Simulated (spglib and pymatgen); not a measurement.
# TiN: one structure

This cell was written in a non-standard basis with a shifted origin.

```xyz
4
Lattice="1.5668 1.6464 1.9566 3.4633 -2.3005 -0.8376 2.3030 3.5536 -0.2377" Properties=species:S:1:pos:R:3 pbc="T T T"
N      4.9105     0.0179    -0.2931
N      4.3304     2.9450     0.0069
Ti     3.1789     1.1682     0.1257
Ti     6.0620     1.7947    -0.4120
```

**Question.** Determine the space group and list the independent atoms.

**Answer.** Cubic, point group m-3m, Pearson symbol cF8, rock salt structure; the primitive cell holds 2 atoms. Sites, in one of the equivalent choices of origin:

Space group Fm-3m (No. 225); a = 4.241 Å, b = 4.241 Å, c = 4.241 Å, α = 90.00°, β = 90.00°, γ = 90.00°

| atom | site | symmetry | x | y | z |
|---|---|---|---|---|---|
| Ti | 4a | m-3m | 0.0000 | 0.0000 | 0.0000 |
| N | 4b | m-3m | 0.5000 | 0.5000 | 0.5000 |

Structure: Materials Project mp-492, relaxed with DFT. By spglib and pymatgen, symprec 0.01 Å.
